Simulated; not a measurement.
BeO (wurtzite), relaxed and computed with several functionals (plane waves, PAW). Much of their spread follows the volume that each gives.

```json
[
 {"functional": "PBE", "V (Å³/atom)": "7.01", "K_Hill (GPa)": "209"},
 {"functional": "r²SCAN", "V (Å³/atom)": "6.85", "K_Hill (GPa)": "225"},
 {"functional": "PBEsol", "V (Å³/atom)": "6.87", "K_Hill (GPa)": "?"},
 {"functional": "LDA", "V (Å³/atom)": "6.65", "K_Hill (GPa)": "232"}
]
```

Problem. Fit a straight line to ln K against ln V and predict the withheld value.

Solution. Least squares on the 3 shown rows: ln K = -1.94 × ln V + (9.131), with a scatter of 1 %. For PBEsol this gives 220. The run itself gave 218, within the scatter.

All cells were relaxed under the symmetry of their starts (and spin orders); stability against distortions was not tested throughout.

Potentials: the later of the program's two PAW sets.

The program is a plane-wave DFT code.
